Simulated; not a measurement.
Input file for the program:

Input:
```yaml
crystal:
  lattice:
    - [-2.7171, 2.7171, 5.4248]
    - [2.7171, -2.7171, 5.4248]
    - [2.7171, 2.7171, -5.4248]
  atoms:
    - { symbol: Cu, position: [0.0, 0.0, 0.0] }
    - { symbol: Cu, position: [0.75, 0.25, 0.5] }
    - { symbol: Zn, position: [0.25, 0.75, 0.5] }
    - { symbol: Sn, position: [0.5, 0.5, 0.0] }
    - { symbol: S, position: [0.37161, 0.88441, 0.9996] }
    - { symbol: S, position: [0.11559, 0.11519, 0.4872] }
    - { symbol: S, position: [0.88481, 0.37201, 0.0004] }
    - { symbol: S, position: [0.62799, 0.62839, 0.5128] }
kpoints:
  mp_grid: { grid: [6, 6, 6] }
basis: { xc_grid: 2 }
hamiltonian:
  xc: lda
  pseudopotentials: { kind: paw }
scf:
  occupations: { method: gaussian, width: 0.05 }
relax:
  f_tol: 0.02
  max_steps: 150
  cell: {}
output: { eigenvalues: true }
```

Output (shortened):

```
Pseudopotential: Cu, paw, valence charge 19
Pseudopotential: Zn, paw, valence charge 12
Pseudopotential: Sn, paw, valence charge 14
Pseudopotential: S, paw, valence charge 6
Functional definition: SPW92
Crystal: 8 atoms, lattice volume = 160.197 Å³
Basis set: ecut = 420 eV, 3083 PW (Γ), exchange–correlation on 90×90×90 points (8 copies of the dense FFT grid, shifted against one another)
Bands: 53, of which v1, the nominal top of the filled ones, is band 44 counted from 1 (43 counted from 0)
Symmetry: 4 space group operations
Space group: I-4 (ITA 82), of the structure as read, at distance tolerance 5.4e-5 Å
k-points: 36 of 216 (time reversal used)
SCF 1 converged in 10 iterations: F = -25719.004446 eV  dr2 = 2.54e-8
relax step   1: F+E_penalty+E_count = -25719.00444647 eV  Δ(F+E_penalty+E_count) = +0.000e0 eV  max|allowed force component| = 6.133e-1 eV/Å  Δτ_max = 0.0000 Å  P = -4.092 GPa  Ω = 160.197 Å³  (10 SCF iters, dr2 threshold 1.00e-7 eV, accepted)
Crystal: 8 atoms, lattice volume = 155.002 Å³
Basis set: ecut = 420 eV, 2977 PW (Γ), exchange–correlation on 90×90×90 points (8 copies of the dense FFT grid, shifted against one another)
SCF 2 converged in 9 iterations: F = -25719.192661 eV  dr2 = 1.87e-7
relax step   2: F+E_penalty+E_count = -25719.19266141 eV  Δ(F+E_penalty+E_count) = -1.882e-1 eV  max|allowed force component| = 3.434e-1 eV/Å  Δτ_max = 0.0403 Å  P = -2.180 GPa  Ω = 155.002 Å³  energy of the carried Pulay correction = +1.756e-3 eV  (9 SCF …
Crystal: 8 atoms, lattice volume = 149.392 Å³
Basis set: ecut = 420 eV, 2913 PW (Γ), exchange–correlation on 90×90×90 points (8 copies of the dense FFT grid, shifted against one another)
SCF 3 converged in 9 iterations: F = -25719.253090 eV  dr2 = 7.90e-8
relax step   3: F+E_penalty+E_count = -25719.25309021 eV  Δ(F+E_penalty+E_count) = -6.043e-2 eV  max|allowed force component| = 3.385e-2 eV/Å  Δτ_max = 0.0433 Å  P = +0.630 GPa  Ω = 149.392 Å³  energy of the carried Pulay correction = +3.719e-3 eV  (9 SCF …
Crystal: 8 atoms, lattice volume = 150.636 Å³
SCF 4 converged in 7 iterations: F = -25719.254803 eV  dr2 = 1.36e-7
relax step   4: F+E_penalty+E_count = -25719.25480279 eV  Δ(F+E_penalty+E_count) = -1.713e-3 eV  max|allowed force component| = 2.201e-2 eV/Å  Δτ_max = 0.0024 Å  P = -0.122 GPa  Ω = 150.636 Å³  energy of the carried Pulay correction = +3.278e-3 eV  (7 SCF …
Crystal: 8 atoms, lattice volume = 150.454 Å³
SCF 5 converged in 7 iterations: F = -25719.255104 eV  dr2 = 1.01e-8
relax step   5: F+E_penalty+E_count = -25719.25510378 eV  Δ(F+E_penalty+E_count) = -3.010e-4 eV  max|allowed force component| = 1.114e-3 eV/Å  Δτ_max = 0.0027 Å  P = +0.005 GPa  Ω = 150.454 Å³  energy of the carried Pulay correction = +3.342e-3 eV  (7 SCF …
Crystal: 8 atoms, lattice volume = 150.454 Å³
SCF 6 converged in 9 iterations: F = -25719.252009 eV  dr2 = 5.09e-11
relax step   6: F+E_penalty+E_count = -25719.25200918 eV  Δ(F+E_penalty+E_count) = +3.095e-3 eV  max|allowed force component| = 1.730e-3 eV/Å  Δτ_max = 0.0000 Å  P = -0.001 GPa  Ω = 150.454 Å³  stress off target by 1.01e-2 GPa  SCF on the basis re-selected at …
SCF converged after 9 iterations
Free energy (F): -25719.252009 eV
Harris-Foulkes:  -25719.252009 eV  (|F-HF|=6.55e-11)
Internal energy: -25719.251970 eV  (E = F + TS)
E sigma→0 (E₀):  -25719.251990 eV
Entropy (-TS):   -0.000039 eV (-0.005 meV/atom)
Fermi energy:    8.752558 eV
--- Per-component energies (eV) ---
  E_band       = -1065.569926
  E_kinetic    = 1355.291560
  E_local      = -14732.783710  (includes V_loc(G=0)·N_el)
  E_nonlocal   = 1506.264741
  E_hartree    = 6619.568570
  E_xc         = -1078.225265
  E_vxc        = -735.141519  (∫ρ·V_xc dr)
  E_paw        = -11223.995138  (= ΣΔE_a)
  E_vpaw       = -1698.338578  (= ΣTr[D̂ρ^β])
  E_aug_tail   = 0.000024  (compensation charges beyond the density's cutoff)
  E_ewald      = -8168.866901
  E_core_change = 3.494150  (= ΣΔE_core)
  E_smearing   = -0.000039  (= −TS)
  E_closure    =  0.000000  (closes the sum)
  Σ components = -25719.252009   (vs F -25719.252009, Δ=0.00e0)
--- Forces (eV/Å), atoms counted from 1 ---
  atom   1  Cu     0.00000000     0.00000000     0.00000000
  atom   2  Cu     0.00000000     0.00000000     0.00000000
  atom   3  Zn     0.00000000     0.00000000     0.00000000
  atom   4  Sn     0.00000000     0.00000000     0.00000000
  atom   5  S      0.00173044     0.00022899     0.00087049
  atom   6  S      0.00022899    -0.00173044    -0.00087049
  atom   7  S     -0.00173044    -0.00022899     0.00087049
  atom   8  S     -0.00022899     0.00173044    -0.00087049
  max |Σ_I F_I| component: 5.90e-17 eV/Å
--- Stress (GPa, compression-positive) ---
        0.003960       0.000000       0.000000
        0.000000       0.003960       0.000000
        0.000000       0.000000      -0.010136
  P = ⅓ Tr σ = -0.0007 GPa (-0.007 kbar)
--- Band table (eV; the first three rows and the last of 36) ---
  k-point 0: bands = ["-102.6128", "-102.5940", "-60.5096", "-60.4417", "-60.4417", "-60.4188", "-60.4188", "-60.4080", "-13.5626", "-13.5576", "-13.5576", "-13.4727", "-13.4672", "-6.2002", "-4.5039", "-4.4774", "-4.4774", "0.3316", "1.2336", "1.2998", …
  k-point 1: bands = ["-102.6128", "-102.5940", "-60.5096", "-60.4417", "-60.4417", "-60.4188", "-60.4188", "-60.4080", "-13.5629", "-13.5578", "-13.5577", "-13.4723", "-13.4670", "-6.0325", "-4.6337", "-4.5702", "-4.4981", "0.4143", "1.2485", "1.2857", …
  k-point 2: bands = ["-102.6128", "-102.5940", "-60.5096", "-60.4417", "-60.4417", "-60.4188", "-60.4188", "-60.4080", "-13.5638", "-13.5583", "-13.5579", "-13.4714", "-13.4666", "-5.6014", "-4.8939", "-4.7433", "-4.5851", "0.3575", "1.2266", "1.2999", …
  k-point 35: bands = ["-102.6128", "-102.5940", "-60.5096", "-60.4417", "-60.4417", "-60.4188", "-60.4188", "-60.4080", "-13.5627", "-13.5572", "-13.5572", "-13.4728", "-13.4671", "-5.6119", "-5.3255", "-4.4956", "-4.4956", "0.1856", "1.1756", "1.2868", …
--- Relaxed structure (5 steps of the walk, 5 accepted, 1 SCFs on fresh bases) ---
  F+E_penalty+E_count = -25719.25200918 eV   max|allowed force component| = 1.730e-3 eV/Å   (the final SCF, on the basis selected at the relaxed cell)
  cell:  # Å, volume = 150.4539 Å³
    - [-2.658493500962154, 2.658493500962154, 5.321967410782497]
    - [2.658493500962154, -2.658493500962154, 5.321967410782497]
    - [2.658493500962154, 2.658493500962154, -5.321967410782497]
  atoms:
    - { symbol: Cu, position: [0.0, 0.0, 0.0] }
    - { symbol: Cu, position: [0.7499999999999999, 0.25, 0.5] }
    - { symbol: Zn, position: [0.25, 0.7499999999999999, 0.5] }
    - { symbol: Sn, position: [0.49999999999999994, 0.49999999999999994, 0.0] }
    - { symbol: S, position: [0.3698288638492393, 0.8999583846190462, 1.0091665858263104] }
    - { symbol: S, position: [0.10004161538095407, 0.10920820120726413, 0.4698704792301934] }
    - { symbol: S, position: [0.8907917987927357, 0.36066227802292916, -0.009166585826310025] }
    - { symbol: S, position: [0.6393377219770707, 0.6301711361507607, 0.5301295207698068] }
```

Cost: roughly 4 core-minutes on shared cores.

The LDA relaxation kept the symmetry of its start. The run is not spin-polarised. Spin–orbit coupling is left out wherever it is not named.

Potentials: the later of the program's two PAW sets.

The program is a plane-wave DFT code.
